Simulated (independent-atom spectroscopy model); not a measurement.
## X-ray reflectivity of NiO / Al₂O₃

Calculated: specular X-ray reflectivity by Parratt recursion with Névot-Croce roughness and Henke factors; no beam divergence or background; θ is the grazing angle of incidence, not 2θ. Photon energy 10000 eV; layers from the top.

```tsv
layer	density (g/cm³)	thickness (nm)	roughness of its top (nm)
NiO	5.75	1.9	0.63
Al₂O₃	3.95	substrate	0.63
```

(θ (°), log₁₀ R): (0.100, -0.02), (0.150, -0.03), (0.200, -0.06), (0.250, -0.73), (0.300, -1.28), (0.350, -1.62), (0.400, -1.88), (0.450, -2.09), (0.500, -2.28), (0.550, -2.44), (0.600, -2.60), (0.650, -2.74), (0.700, -2.89), (0.750, -3.02), (0.800, -3.16), (0.850, -3.30), (0.900, -3.44), (0.950, -3.58), (1.000, -3.72), (1.050, -3.86), (1.100, -4.01), (1.150, -4.16), (1.200, -4.31), (1.250, -4.47), (1.300, -4.63), (1.350, -4.80), (1.400, -4.97), (1.450, -5.14), (1.500, -5.32), (1.550, -5.50), (1.600, -5.69), (1.650, -5.88), (1.700, -6.07), (1.750, -6.26), (1.800, -6.45), (1.850, -6.63), (1.900, -6.79), (1.950, -6.95), (2.000, -7.09), (2.050, -7.22), (2.100, -7.34), (2.150, -7.45), (2.200, -7.56), (2.250, -7.68), (2.300, -7.79), (2.350, -7.91), (2.400, -8.03), (2.450, -8.16), (2.500, -8.29), (2.550, -8.43), (2.600, -8.58), (2.650, -8.73), (2.700, -8.89)

The reflectivity stays below one half from 0.25° on. Away from its ends the grid shows no minima deeper than 0.02 in log₁₀ R, and log₁₀ R is -8.9 at 2.7°.
